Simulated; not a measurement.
# Calculated quadrupolar parameters for Si2TeP4O13

The cell is a COD entry, relaxed with PBE at fixed cell and then changed (atom 9 (O) replaced by Te, ions relaxed).

```
CELL_PARAMETERS angstrom
4.71580 0.00000 0.00000
-2.35790 4.08400 0.00000
0.00000 0.00000 11.91700
ATOMIC_POSITIONS crystal
Si 0.06716 0.09735 0.99382
Si 0.94976 0.92897 0.51275
P 0.61033 0.24707 0.39378
P 0.39539 0.76185 0.88068
P 0.68095 0.32085 0.13761
P 0.28620 0.60696 0.62910
O 0.01360 0.39030 0.08640
O 0.61616 0.88100 0.58827
Te 0.79897 0.82741 0.18002
O 0.99829 0.66093 0.60557
O 0.39810 0.09050 0.06373
O 0.21458 0.26342 0.60045
O 0.53899 0.18219 0.26497
O 0.34265 0.63031 0.75782
O 0.90046 0.19776 0.42011
O 0.74323 0.05033 0.89852
O 0.68112 0.59024 0.42402
O 0.11682 0.83747 0.89631
O 0.28101 0.97536 0.43627
O 0.36621 0.45975 0.93779
```

Sites (sets of like atoms) are named by element and the number of their first atom in this list.

Computed with an electronic-structure code: DFT, PBE, plane waves and PAW (field gradients read without the response of the frozen cores, which leaves them typically 4 to 6 % off), scalar-relativistic, 420 eV cutoff, Γ-centred 5×5×2 k-points, Fermi–Dirac smearing 0.02 eV.

V_zz is the principal component of the electric field gradient with the largest magnitude, η = (V_xx − V_yy)/V_zz and C_Q = eQV_zz/h.

17O: I = 5/2, Q = -25.58 mb. Nuclear quadrupole moments: year-2017 set (Pyykkö).

```tsv
site	atoms (order as listed)	first shell	V_zz (10²¹ V/m²)	η	C_Q (MHz)
Si1	1	5 O at 1.72–1.88 Å, 1 Te at 2.56 Å	-2.96	0.13	–
Si2	2	6 O at 1.73–1.80 Å	-1.79	0.52	–
P3	3	4 O at 1.52–1.57 Å	2.93	0.10	–
P4	4	4 O at 1.52–1.56 Å	4.40	0.17	–
P5	5	3 O at 1.51–1.66 Å, 2 Te at 2.22–2.70 Å	6.78	0.84	–
P6	6	4 O at 1.52–1.55 Å	3.80	0.04	–
O7	7	1 P at 1.56 Å, 1 Si at 1.88 Å, angle 124°	11.06	0.11	-6.84
O8	8	1 P at 1.52 Å, 1 Si at 1.73 Å, angle 139°	12.59	0.40	-7.79
Te	9	2 P at 2.22–2.70 Å, 1 Si at 2.56 Å	-61.9	0.62	–
O10	10	1 P at 1.53 Å, 1 Si at 1.78 Å, angle 132°	12.08	0.36	-7.47
O11	11	1 P at 1.51 Å, 1 Si at 1.78 Å, angle 136°	11.69	0.53	-7.23
O12	12	1 P at 1.52 Å, 1 Si at 1.78 Å, angle 139°	12.41	0.24	-7.68
O13	13	2 P at 1.57–1.66 Å, angle 145°	14.34	0.34	-8.87
O14	14	2 P at 1.55–1.56 Å, angle 161°	15.61	0.06	-9.66
O15	15	1 P at 1.53 Å, 1 Si at 1.78 Å, angle 133°	11.98	0.39	-7.41
O16	16	1 P at 1.53 Å, 1 Si at 1.83 Å, angle 131°	12.58	0.54	-7.78
O17	17	1 P at 1.52 Å, 1 Si at 1.80 Å, angle 140°	12.29	0.23	-7.60
O18	18	1 P at 1.53 Å, 1 Si at 1.79 Å, angle 131°	12.22	0.09	-7.56
O19	19	1 P at 1.52 Å, 1 Si at 1.73 Å, angle 139°	12.67	0.33	-7.84
O20	20	1 P at 1.52 Å, 1 Si at 1.72 Å, angle 139°	12.29	0.42	-7.60
```

At O8, O10, O11, O12, O13 and O15 and others V_zz runs parallel to the line that joins its two neighbours (within 12°) in each case. At O14 V_zz points along the line of its two bonds (within 5°).

Si, P, Te have no stable isotope with a ground-state quadrupole moment in the table, so no C_Q is given.

The substituted crystal keeps its parent's cell, where the PBE pressure is 14 GPa (principal stresses up to 19 GPa in size), so with PBE the cell would grow if it were relaxed. Without spin–orbit coupling the gradients at and beside Te can be off by some per cent, at some sites by more.

The run behind this (20 atoms in its input) took 7.5 min on one thread of AMD EPYC 9R14 (Zen 4), with a peak memory of 0.8 GiB. Command: `dft run input.yaml --threads 1 --pin off --max-ram 3072MiB --backend cpu --events-out ev --progress --plain --runs-dir out`. The host was shared, and the program was a development build.
